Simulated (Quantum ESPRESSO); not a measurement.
```
LuCl3
1.0
    9.46392     0.00000     0.00000
   -4.73196     8.19600     0.00000
    0.00000     0.00000     3.47257
Lu Cl
2 6
Cartesian
  4.73196   2.73200   0.86814
  0.00000   5.46399   2.60443
  6.39903   1.76951   2.60443
 -1.66706   6.42648   0.86814
  1.66707   6.42648   0.86814
  3.06490   1.76951   2.60443
  4.73196   4.65696   2.60443
  0.00000   3.53903   0.86814
```
Geometry: a computed entry of the Materials Project; it was not checked against measured cells. It is LuCl3 in P6₃/mmc; whether this form has been observed was not checked. Stability against distortions was not tested. Forces on the atoms reach 0.51 eV/Å at this level. The layers lie 3.5 Å apart; this gap hangs on dispersion, and neither it nor the stacking was checked against the measured crystal. The run has no spin polarisation.

A lattice sum over point charges, one formal value an element (Lu +3, Cl -1), with no Sternheimer factor, costs far less than a self-consistent run. Taken along the main axis of each site's self-consistent tensor, it gives:

| site | V along that axis, point charges (a.u.) |
|---|---|
| Lu (atoms 1, 2) | 0.021 |
| Cl (atoms 3, 4, 5, 6, 7, 8) | -0.037 |

Problem. How do the values of PBE PAW (JTH datasets; density from pw.x of a modified build of Quantum ESPRESSO, gradients reconstructed from it by a script) compare?

Solution. 
| site | Vzz, PAW (a.u.) | PAW over point charges |
|---|---|---|
| Lu | -2.251 | -110 |
| Cl | -0.564 | 15 |
Along that axis the sign differs on Lu.  Cores are frozen. Against all-electron runs on small test molecules, this scheme's |Vzz| missed by −3 to −9 % on Cl. Lu had no test against all-electron runs. Spin–orbit coupling is left out, a limit on Lu.
